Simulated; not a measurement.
A starting guess for C:

```
CELL_PARAMETERS angstrom
     -2.16000     2.16000     1.24000
      2.16000    -2.16000     1.24000
      2.16000     2.16000    -1.24000
ATOMIC_POSITIONS crystal
  C  0.18000 0.18000 0.36000
  C  0.18000 0.82000 0.00000
  C  0.82000 0.18000 0.00000
  C  0.82000 0.82000 0.64000
```

**Question.** What pressure and largest force component does r²SCAN in a plane-wave PAW code find here?

**Answer.** 13.0 GPa and 0.15 eV/Å.

**Question.** Cell and atoms are relaxed under the start's symmetry. What changes?

**Answer.** The volume grows by 3.0 % and the energy changes by -7 meV/atom; space group I4/mmm. Structure at the end of this first relaxation, on an 11×11×11 k-mesh:
```
CELL_PARAMETERS angstrom
     -2.18241     2.18241     1.25083
      2.18241    -2.18241     1.25083
      2.18241     2.18241    -1.25083
ATOMIC_POSITIONS crystal
  C  0.18030 0.18030 0.36060
  C  0.18030 0.81970 0.00000
  C  0.81970 0.18030 0.00000
  C  0.81970 0.81970 0.63940
```

The start of the workflow was typed in or built on a structure type; the Crystallography Open Database copy checked does not list it. It is not the phase usual at ambient conditions (space group No. 194, 227). The cell was relaxed with r²SCAN under the symmetry of its start; whether a distortion lowers the energy is not shown.

Potentials: the later of the program's two PAW sets.
